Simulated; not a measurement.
Mg (hcp (Mg type), space group No. 194) at seven volumes, plane-wave PAW PBEsol, shape and atoms relaxed at each. One row is withheld.

```tsv
V (Å³/atom)	P (GPa)
20.470	4.24
21.145	2.61
21.820	1.20
22.495	0.00
23.170	?
23.845	-1.94
24.519	-2.70
```

Problem. Fit the shown pressures and predict the withheld one.

Solution. P = (3/2)B₀(x^(7/2) − x^(5/2))[1 + (3/4)(B′ − 4)(x − 1)] with x = (V₀/V)^(2/3). Least squares on the six rows gives V₀ = 22.493 Å³/atom, B₀ = 37.3 GPa, B′ = 4.01. At V = 23.170, x = 0.9804 and P = -1.04 GPa. The run itself gave -1.04 GPa.

Space group P6_3/mmc (hcp (Mg type)). The cell was relaxed with PBEsol under the symmetry of its start; phonons on a q-mesh show no instability.

Potentials: the earlier of the program's two PAW sets. The files were generated under PBE; for other functionals the program regenerates the frozen cores, and for LDA and PBEsol the local potential too.
